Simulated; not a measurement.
SiOs in space group P2_13 (No. 198; Si on 4a, Os on 4a) is relaxed with r²SCAN in a plane-wave PAW code. What lattice parameters of the conventional cell result?

a = 4.758 Å.

Give the free coordinates with the occupied sites.

In one choice of origin and axes:

```csv
atom,site,symmetry,x,y,z
Si,4a,.3.,0.8355,0.8355,0.8355
Os,4a,.3.,0.1236,0.1236,0.1236
```

Is it a metal or does it have a gap at this level?

A gap of 0.61 eV, indirect.

The first step of the workflow began from a Materials Project structure, measured or hypothetical; the Crystallography Open Database files this formula in space group No. 198, but the cells were not matched. Its standing as an ambient phase is unchecked. The cell was relaxed with r²SCAN under the symmetry of its start; whether a distortion lowers the energy is not shown. The run is not spin-polarised. Spin–orbit coupling is left out wherever it is not named.

Potentials: the later of the program's two PAW sets.
